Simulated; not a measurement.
AlB2 in space group P6/mmm (No. 191; Al on 1a, B on 2d) is relaxed with r²SCAN (plane waves, PAW). What lattice parameters of the conventional cell result?

a = 2.995 Å, c = 3.261 Å.

Is it a metal or does it have a gap at this level?

No gap at this level.

The cell was relaxed with r²SCAN under the symmetry of its start.

Potentials: the earlier of the program's two PAW sets. The files were generated under PBE; for other functionals the program regenerates the frozen cores, and for LDA and PBEsol the local potential too.
